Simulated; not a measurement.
Interlayer sliding in a free bilayer taken from bulk MoS$_{2}$ (2H-MoS2 type, space group P6_3/mmc): the upper half of the atoms below is shifted in the plane.

```
CELL_PARAMETERS angstrom
      3.14937     0.00000     0.00000
      1.57469     2.72744     0.00000
      0.00000     0.00000    24.17674
ATOMIC_POSITIONS crystal
  S  0.33333 0.33333 0.30980
  Mo 0.66667 0.66667 0.37467
  S  0.33333 0.33333 0.43948
  S  0.66667 0.66667 0.56052
  Mo 0.33333 0.33333 0.62533
  S  0.66667 0.66667 0.69020
```

In-plane vectors a = (3.149, 0.000) Å, b = (1.575, 2.727) Å, area 8.59 Å². The shift is s times the vector a + b (length 5.455 Å), so s = 1 restores the start. Atoms relax along the normal only. γ = [E(shift) − E(0)] / area.

The numbers are results of PBE-D3(BJ) (plane waves to 420 eV, PAW, scalar-relativistic), not measurements. k mesh 12×12×1 (Γ-centred), Fermi-Dirac smearing 0.05 eV. E is the zero-smearing estimate. MoS2 is run without spin polarisation. MoS2 was relaxed with its symmetry unable to fall. The zero of γ is zero shift.

The scan covers s from 0.000 to 0.917 in 12 points.

### Question
At which s is γ highest?

### Answer
s = 0.667.

### Question
Does γ have a local minimum between the ends of the line, and at which s?

### Answer
s = 0.333.

### Question
What is the highest γ among twelve even steps of s?

### Answer
162 mJ/m².

### Question
What is γ at the local minimum s = 0.333?

### Answer
35 mJ/m².

### Question
By how much does the gap between the layers widen from the lowest to the highest stacking on this line?

### Answer
0.6 Å.

(The slope of γ gives the shear force per area between the displaced halves; near zero shift its curvature is an elastic stiffness.)
